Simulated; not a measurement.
CaO:
```yaml
crystal:
  lattice:
    - [0.00000, 2.35368, 2.35368]
    - [2.35368, 0.00000, 2.35368]
    - [2.35368, 2.35368, 0.00000]
  atoms:
    - { symbol: Ca, position: [0.00000, 0.00000, 0.00000] }
    - { symbol: O, position: [0.50000, 0.50000, 0.50000] }
```

Cartesian axes are those of the cell as given.

Give the high-frequency dielectric tensor and the Born effective charge tensors of the independent atoms from DFPT, LDA in a plane-wave PAW code.


ε∞:
```
3.88  0.00  0.00
0.00  3.88  0.00
0.00  0.00  3.88
```
Z* of atom 1 (Ca), rows: field, columns: displacement, in e:
```
2.37  0.00  0.00
0.00  2.37  0.00
0.00  0.00  2.37
```
Z* of atom 2 (O), rows: field, columns: displacement, in e:
```
-2.37   0.00   0.00
 0.00  -2.37   0.00
 0.00   0.00  -2.37
```

Space group Fm-3m (rock salt). The LDA relaxation kept the symmetry of its start.

Potentials: the earlier of the program's two PAW sets. The files were generated under PBE; for other functionals the program regenerates the frozen cores, and for LDA and PBEsol the local potential too.
